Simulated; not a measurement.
H3Rh and its competing phases

Level of theory: DFT PBE, scalar-relativistic, plane waves, PAW. All cells share a 420 eV cutoff and Γ-centred k meshes spaced at most about 0.3 Å⁻¹ (about 0.25 or finer for metals, 2π included). No spin polarisation.

Formation energies are uncorrected and refer to the elements' standard structures at the same level (H₂ as a molecule).

All energies are static (0 K, no zero-point motion). With hydrogen, zero-point motion can shift formation energies by some tens of meV/atom.

The competitors are the elements and 1 reference phase of this chemical system (from databases or known types: HRh), relaxed at the same level; other known phases may be missing.

The candidate was reached from: Fe3Co type (P4/mmm), changed on relaxing.

```
CELL_PARAMETERS angstrom
2.83593 0.00000 0.00000
0.00000 2.83593 0.00000
0.00000 0.00000 2.83593
ATOMIC_POSITIONS crystal
H 0.50000 0.50000 0.00000
H 0.50000 0.00000 0.50000
H 0.00000 0.50000 0.50000
Rh 0.00000 0.00000 0.00000
```

Question: Is it stable, and against what?

Answer: Not stable. Its formation energy is 0.216 eV/atom. The lowest competing mixture at this composition is this:

```tsv
phase	space group	source	share of atoms	ΔE_f (eV/atom)
H₂ gas	-	element	0.7500	0.000
Rh	-	element	0.2500	-0.0007
```

The lowest database cell of Rh (-0.0007) lies slightly below the reference, hence the non-zero entry.

The mixture lies at 0.000 eV/atom, and the candidate lies 0.22 eV/atom above it. The candidate matches no cell in the subsets of the Crystallography Open Database and the Materials Project at hand. Such a cell could exist only far from equilibrium. It has the Cu3Au (L1_2) type.
